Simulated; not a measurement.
Cu3Au:
```xyz
4
Lattice="3.7344 0.0000 0.0000 0.0000 3.7344 0.0000 0.0000 0.0000 3.7344" Properties=species:S:1:pos:R:3 pbc="T T T"
Cu     0.0000     1.8672     1.8672
Cu     1.8672     0.0000     1.8672
Cu     1.8672     1.8672     0.0000
Au     0.0000     0.0000     0.0000
```

Relaxed with r²SCAN.

Q: Tabulate the valence density and the electron localisation function along the shortest Cu–Cu contact (2.64 Å), DFT-r²SCAN with PAW potentials.

A: 

```
distance from Cu (Å)  density (e/Å³)   ELF
--------------------  --------------  ----
0.26                           35.96  0.77
0.40                           16.80  0.53
0.53                            6.74  0.33
0.66                            2.64  0.23
0.79                            1.08  0.19
0.92                            0.49  0.16
1.06                            0.31  0.15
1.19                            0.24  0.18
1.32                            0.23  0.20
1.45                            0.24  0.18
1.58                            0.31  0.15
1.72                            0.49  0.16
1.85                            1.08  0.19
1.98                            2.64  0.23
2.11                            6.74  0.33
2.24                           16.80  0.53
2.38                           35.96  0.77
```

The density is the valence pseudo-density with augmentation charge, so density and ELF within about 1 Å of a nucleus are not all-electron values.

Space group Pm-3m (Cu3Au type). Symmetry was held in the r²SCAN relaxation; of distortions, only those at the zone centre were tested. The run is not spin-polarised. Spin–orbit coupling is left out wherever it is not named.

Potentials: the later of the program's two PAW sets.
